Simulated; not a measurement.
MgSe:
```yaml
crystal:
  lattice:
    - [0.00000, 2.97349, 2.97349]
    - [2.97349, 0.00000, 2.97349]
    - [2.97349, 2.97349, 0.00000]
  atoms:
    - { symbol: Mg, position: [0.00000, 0.00000, 0.00000] }
    - { symbol: Se, position: [0.75000, 0.75000, 0.75000] }
```

Relaxed with r²SCAN. Special points in fractions of this cell's reciprocal vectors: Γ (0.000, 0.000, 0.000); X (0.500, 0.000, 0.500); U (0.625, 0.250, 0.625); K (0.375, 0.375, 0.750); L (0.500, 0.500, 0.500); W (0.500, 0.250, 0.750).

Task: List the band energies nearest the valence-band maximum at these points for r²SCAN with spin–orbit coupling (plane waves, PAW).

Result: In eV from the valence-band maximum; about four levels below and three above (degenerate sets whole), none deeper than 8.9 eV; points with the same levels are listed once.

```json
[
 {"k": "Γ", "below": "0.00 0.00 0.00 0.00", "above": "3.21 3.21 7.66 7.66"},
 {"k": "X", "below": "-1.33 -1.33 -1.14 -1.14", "above": "3.77 3.77 5.40 5.40"},
 {"k": "U", "below": "-2.12 -2.01 -1.00 -1.00", "above": "4.68 4.69 6.87"},
 {"k": "L", "below": "-0.61 -0.61 -0.37 -0.37", "above": "4.80 4.80 7.41 7.41 7.41 7.41"},
 {"k": "W", "below": "-2.13 -1.93 -1.50 -1.49", "above": "5.53 5.53 7.73"}
]
```

Space group F-43m (zinc blende). The first step of the workflow began from a Materials Project structure, measured or hypothetical; the Crystallography Open Database copy checked does not list it. COD files the formula under space group No. 225, so this cell is another polymorph or a model. Its standing as an ambient phase is unchecked. The r²SCAN relaxation kept the symmetry of its start; its stability against distortions is not shown here.

Potentials: the later of the program's two PAW sets.
